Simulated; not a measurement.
The relaxed structure here is a generated cell of SnO: the first start was made by placing the elements on the sites of a structure type, and the end was not matched to a known phase here, so it may be hypothetical. Known forms of SnO include space group No. 129.

A relaxed structure of SnO. Method: r2SCAN (plane waves to 500 eV, PAW, scalar-relativistic).

```xyz
4
Lattice="3.2314 -3.6837 0.0000 3.2314 3.6837 0.0000 0.0000 0.0000 2.9178" Properties=species:S:1:pos:R:3 pbc="T T T"
Sn     1.4147     0.0000     0.0000
Sn     5.0480     0.0000     0.0000
O      3.2314     2.4651     1.4589
O      3.2314    -2.4651     1.4589
```

Q: Determine the symmetry and give the standard cell with its independent sites.

A: Space group Cmmm (No. 65); a = 6.4628 Å, b = 7.3674 Å, c = 2.9178 Å, α = β = γ = 90.00°

```csv
atom,site,symmetry,x,y,z
Sn,4g,2mm,0.2189,0.0000,0.0000
O,4j,m2m,0.5000,0.3346,0.5000
```

This is the AFLOW prototype AB_oC8_65_j_g (as in VIr).

Q: Give the shortest distances between elements (the closest pairs, up to four, under 3.6 Å).

A: O–Sn 2.37 Å; O–O 2.44 Å; Sn–Sn 2.83 Å.

```json
{
  "volume_per_atom": "17.37 Å³",
  "band_gap": "zero (metallic)",
  "Density of states at the Fermi level": "about 0.042 states/eV/atom (0.05 eV Fermi–Dirac broadening, 10×10×16 k-mesh)"
}
```

No spin polarisation in the result.

The run could not lose the symmetry of its start: the end is stationary, and may be a saddle point rather than a minimum.

It was reached from a disturbed copy of a Pm-3m (No. 221) cell (CsCl type), against which it lies -0.20 eV/atom.
